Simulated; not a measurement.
Input:

NiBr2:
```yaml
crystal:
  lattice:
    - [1.84424, 1.06477, 7.11447]
    - [-1.84424, 1.06477, 7.11447]
    - [0.00000, -2.12954, 7.11447]
  atoms:
    - { symbol: Ni, position: [0.00000, 0.00000, 0.00000], spin: 1.3 }
    - { symbol: Br, position: [0.26756, 0.26756, 0.26756], spin: 0.3 }
    - { symbol: Br, position: [0.73244, 0.73244, 0.73244], spin: 0.3 }
```

This is the PBE-relaxed structure. x, y and z are the axes in which the lattice vectors are written.

Question: All from plane-wave PAW PBE, unless another level is named. Predict the band gap.

Answer: 0.78 eV (indirect).

Question: And the formation energy from the elements (no fitted shifts)?

Answer: -0.40 eV/atom.

Question: Give the smallest direct gap on the standard path.

Answer: 0.96 eV.

Question: Next, the conduction-band minimum?

Answer: off the standard path, at k = (0.271, 0.271, -0.495).

Question: Give the weight of the valence-edge state by species (Voronoi cells).

Answer: Br 63 %, Ni 37 %.

Space group R-3m. The workflow started from an entry of the Crystallography Open Database (COD). Its standing as an ambient phase is unchecked. Symmetry was held in the PBE relaxation; its stability against distortions is not shown here. Magnetic state: ferromagnetic, chosen from 4 collinear starts compared on coarse meshes (ties went to the first, and starts can fall back to one state), not a proven ground state. The volume lies over 15 % above that of the usual cell of this phase: another minimum, or an error of the functional. No Hubbard U is applied. A crystal of weakly bound layers computed without a dispersion correction: the cell and the soft elastic constants depend strongly on that. The references are the lowest solids computed at this level, not always the standard phases. Spin–orbit coupling is left out wherever it is not named.

Potentials: the later of the program's two PAW sets.
